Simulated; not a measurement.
Ga₂CoO₄ (spinel, space group No. 227), plane-wave PAW r²SCAN, all energies at zero smearing, with the estimated change up to a 700 eV cutoff added, with one set of potentials and settings (totals compare only within such a set). Cell of 14 atoms (4 Ga, 2 Co, 8 O): -29977.869 eV.

```json
[
 {"element": "Ga", "reference phase": "Cmce, 4 atoms in the cell", "E (eV/atom)": "-3790.2689"},
 {"element": "Co", "reference phase": "Fm-3m, 1 atoms in the cell, spin-polarised", "E (eV/atom)": "-5131.5584"},
 {"element": "O", "reference phase": "C2/m, 4 atoms in the cell, spin-polarised", "E (eV/atom)": "-566.0281"}
]
```

Formation energy per atom, worked out: (-29977.869 − 4×(-3790.2689) − 2×(-5131.5584) − 8×(-566.0281))/14 = -1.818 eV/atom (-175 kJ per mol of atoms), at 0 K, without zero-point energy or fitted corrections.

Space group Fd-3m (spinel). The workflow started from a Materials Project entry (that database holds measured and hypothetical structures alike); the Crystallography Open Database copy checked does not list it. Whether it is the stable phase at ambient conditions was not checked. The r²SCAN relaxation kept the symmetry of its start, as lowered by the spin order; its stability against distortions is not shown here. Magnetic state: antiferromagnetic, chosen from 2 collinear starts compared on coarse meshes (ties went to the first, and starts can fall back to one state), not a proven ground state. Other orbital occupations within this spin state were not tried. No Hubbard U is applied. The references are the lowest solids computed at this level, not always the standard phases (solids in place of the gases).

Potentials: the later of the program's two PAW sets.
